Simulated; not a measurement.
## TiC: Sn on the C sites

All numbers below come from an electronic-structure code, DFT r2SCAN, scalar-relativistic, plane waves, PAW. Run with 500 eV cutoff, 8×8×8 k-mesh, Gaussian smearing of 0.10 eV, no spin polarisation.

Reference structure (relaxed):

```yaml
crystal:
  lattice:
    - [4.32783, 0.00000, 0.00000]
    - [0.00000, -4.32783, 0.00000]
    - [0.00000, 0.00000, -4.32783]
  atoms:
    - { symbol: Ti, position: [0.00000, 0.00000, 0.00000] }
    - { symbol: Ti, position: [0.50000, 0.50000, 0.00000] }
    - { symbol: Ti, position: [0.50000, 0.00000, 0.50000] }
    - { symbol: Ti, position: [0.00000, 0.50000, 0.50000] }
    - { symbol: C, position: [0.50000, 0.00000, 0.00000] }
    - { symbol: C, position: [0.00000, 0.50000, 0.00000] }
    - { symbol: C, position: [0.00000, 0.00000, 0.50000] }
    - { symbol: C, position: [0.50000, 0.50000, 0.50000] }
```

Sn takes some of the 4 C sites (atoms counted from 1 in the order above); cell and atoms are relaxed within the symmetry of each ordered start. In these cells symmetry holds every atom in place, which can leave the energies too high. The mixing energy is per mixed site over the two end members in this structure and cell, which needn't be the stable phases, so a gain doesn't show that the mixture is stable. These are small ordered cells, not random alloys.

Give the relaxed cell with Sn on sites 5.

```yaml
crystal:
  lattice:
    - [4.73224, 0.00000, 0.00000]
    - [0.00000, -4.73224, 0.00000]
    - [0.00000, 0.00000, -4.73224]
  atoms:
    - { symbol: Ti, position: [0.00000, 0.00000, 0.00000] }
    - { symbol: Ti, position: [0.50000, 0.50000, 0.00000] }
    - { symbol: Ti, position: [0.50000, 0.00000, 0.50000] }
    - { symbol: Ti, position: [0.00000, 0.50000, 0.50000] }
    - { symbol: Sn, position: [0.50000, 0.00000, 0.00000] }
    - { symbol: C, position: [0.00000, 0.50000, 0.00000] }
    - { symbol: C, position: [0.00000, 0.00000, 0.50000] }
    - { symbol: C, position: [0.50000, 0.50000, 0.50000] }
```
Mixing energy 1815.5 meV/site, space group Pm-3m (221).

Cost: 5 runs of about 12 core-minutes in all, on AMD EPYC 7R43 (Zen 3) (shared hosts).